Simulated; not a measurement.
SiH8N2F6 in space group Fm-3m (No. 225; Si on 4a, H on 32f, N on 8c, F on 24e) under volume change, r²SCAN+D4 (plane waves, PAW), shape and atoms relaxed at each volume.

```
V (Å³/atom)  E − E(relaxed) (meV/atom)  P (GPa)  gap on the k-mesh (eV)
-----------  -------------------------  -------  ----------------------
7.100                              7.4     3.75                    8.27
7.334                              3.0     2.24                    8.07
7.568                              0.7     1.00                    7.88
7.802                              0.0     0.01                    7.71
8.036                              0.6    -0.79                    7.55
8.270                              2.3    -1.47                    7.41
8.504                              4.8    -2.00                    7.27
```

Task: What does a third-order Birch–Murnaghan fit give for V₀, B₀ and B′?

Result: V₀ = 7.80 Å³/atom, B₀ = 30.0 GPa, B′ = 5.9.

Task: How does the gap respond to pressure near equilibrium?

Result: dE_g/d ln V ≈ -5.5 eV, so dE_g/dP = −(dE_g/d ln V)/B₀ ≈ 180 meV/GPa (for the gap sampled on this mesh).

The start of the workflow was typed in or built on a structure type; neither database checked (COD, Materials Project) lists it. COD files the formula under space group No. 186, so this cell is another polymorph or a model. Its standing as an ambient phase is unchecked. The cell was relaxed with r²SCAN+D4 under the symmetry of its start; its stability against distortions is not shown here. The volume moved by -22 % from the start of the relaxation.

Potentials: the later of the program's two PAW sets.
